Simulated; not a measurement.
# RbPaO2 in the NaFeO2-type structure

Level of theory: DFT, LDA, scalar-relativistic, collinear spin; plane waves to 420 eV with PAW datasets, Γ-centred 10×10×10 mesh, 0.05 eV Gaussian smearing; PAW files: the program's generated set soft_2.

Space group R-3m:H (No. 166). a = 3.394 Å, b = 3.394 Å, c = 19.741 Å, α = 90.00°, β = 90.00°, γ = 120.00°
```json
{"atom": "Rb", "site": "3b", "symmetry": "-3m", "x": "0.6667", "y": "0.3333", "z": "0.8333"}
{"atom": "Pa", "site": "3a", "symmetry": "-3m", "x": "0.0000", "y": "0.0000", "z": "0.0000"}
{"atom": "O", "site": "6c", "symmetry": "3m", "x": "0.3333", "y": "0.6667", "z": "0.9349"}
```

The cell came from substitution into a structure type; whether the compound takes it is for experiment to say.

Magnetic state: non-magnetic, site spin moments none.

Which orbitals carry the states at the Fermi level, and how many states are there?

The filled and empty bands only just touch, so this is a zero-gap or semimetallic case rather than a good metal. Within 0.1 eV of it: Pa 5f 65 %, Pa 6d 30 % (shares among the projected shells). The density of states at the Fermi level is about 2.3 states/eV per cell, averaged over 0.3 eV.

Density of states (tetrahedra, averaged over 0.4 eV; states/eV per cell of 4 atoms; energy in eV from the Fermi level; projections on Löwdin-orthogonalised atomic orbitals, summed over sites):

```tsv
E	total	O 2p	Pa 5f up	Pa 5f down	Pa 6d up	Pa 6d down
-7.25	0.0	0.0	0.0	0.0	0.0	0.0
-6.85	0.5	0.3	0.0	0.0	0.1	0.1
-6.45	3.2	2.1	0.0	0.0	0.3	0.3
-6.05	7.2	5.4	0.1	0.1	0.5	0.5
-5.65	4.2	3.2	0.1	0.1	0.2	0.2
-5.25	1.5	1.1	0.1	0.1	0.1	0.1
-4.85	5.5	4.2	0.3	0.3	0.2	0.2
-4.45	5.2	4.1	0.2	0.2	0.1	0.1
-4.05	2.4	2.0	0.0	0.0	0.0	0.0
-3.65	0.4	0.3	0.0	0.0	0.0	0.0
-3.25	0.0	0.0	0.0	0.0	0.0	0.0
-2.85	0.0	0.0	0.0	0.0	0.0	0.0
-2.45	0.0	0.0	0.0	0.0	0.0	0.0
-2.05	0.0	0.0	0.0	0.0	0.0	0.0
-1.65	0.0	0.0	0.0	0.0	0.0	0.0
-1.25	0.0	0.0	0.0	0.0	0.0	0.0
-0.85	0.0	0.0	0.0	0.0	0.0	0.0
-0.45	3.7	0.3	0.9	0.9	0.6	0.6
-0.05	2.3	0.1	0.7	0.7	0.4	0.4
0.35	5.5	0.1	2.3	2.3	0.3	0.3
0.75	7.8	0.2	3.4	3.4	0.2	0.2
1.15	8.6	0.3	3.8	3.8	0.2	0.2
1.55	5.2	0.3	2.0	2.0	0.2	0.2
1.95	3.5	0.4	1.3	1.3	0.1	0.1
2.35	3.2	0.4	0.8	0.8	0.3	0.3
2.75	3.3	0.5	0.4	0.4	0.4	0.4
3.15	3.1	0.5	0.4	0.4	0.5	0.5
3.55	2.0	0.2	0.1	0.1	0.3	0.3
3.95	2.7	0.3	0.1	0.1	0.5	0.5
4.35	2.5	0.2	0.1	0.1	0.5	0.5
4.75	2.8	0.1	0.1	0.1	0.4	0.4
5.15	2.6	0.1	0.0	0.0	0.4	0.4
5.55	2.9	0.1	0.0	0.0	0.4	0.4
5.95	2.8	0.1	0.0	0.0	0.5	0.5
```

Scalar-relativistic only: spin–orbit splittings of the heavy atoms' levels are missing. The run wasn't fully tested for a lower electronic state. The starting moments died out; a magnetic state reached from other starts isn't excluded.

Cost: the run behind this (4 atoms in its input, 3 SCF iterations) took 46 s of wall time on 4 threads of Arm Neoverse N1, with a peak memory of 1.1 GiB. Command: `dft run input.yaml --threads 4 --pin off --max-ram 4096MiB --backend cpu --events-out ev --progress --plain --runs-dir out`. The host was shared, so the time is rough. The program was a development build.
